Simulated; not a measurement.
Q: Name crystals whose computed values (DFT-PBE with PAW potentials) fall in these windows: B₀ by P(V) fit (GPa) 19 to 26; gap (eV) 0.34 to 0.42.

A: 

| crystal | B₀ by P(V) fit (GPa) | gap (eV) |
|---|---|---|
| SnS, Cmcm (Sn on 4c, S on 4c) | 22.1 | 0.37 |
Others may fit too.

Not the usual ambient phase: SnS, Cmcm (Sn on 4c, S on 4c). Weakly bound layers, chains or molecules computed without a dispersion correction, so cells and soft constants are ill determined: SnS, Cmcm (Sn on 4c, S on 4c). The cell was relaxed under the symmetry of its start. Scalar-relativistic: spin–orbit coupling is off unless named, which matters more the heavier the elements.

Potentials: the later of the program's two PAW sets.
